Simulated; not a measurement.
Sn (diamond) was relaxed and computed twice (plane waves, PAW), once with PBE and once with r²SCAN+D4.

```csv
,run 1,run 2
cell,"a = 6.6560 Å, b = 6.6560 Å, c = 6.6560 Å, α = 90.00°, β = 90.00°, γ = 90.00°","a = b = c = 6.543 Å, α = β = γ = 90.00°"
```

**Question.** Which run used which functional?

**Answer.** Run 1 is PBE, run 2 is r²SCAN+D4.

Not the usual ambient phase: Sn, diamond. All cells were relaxed under the symmetry of their starts (and spin orders); stability against distortions was not tested throughout. Spin–orbit coupling is left out wherever it is not named.

Potentials: the later of the program's two PAW sets.

The program is a plane-wave DFT code.
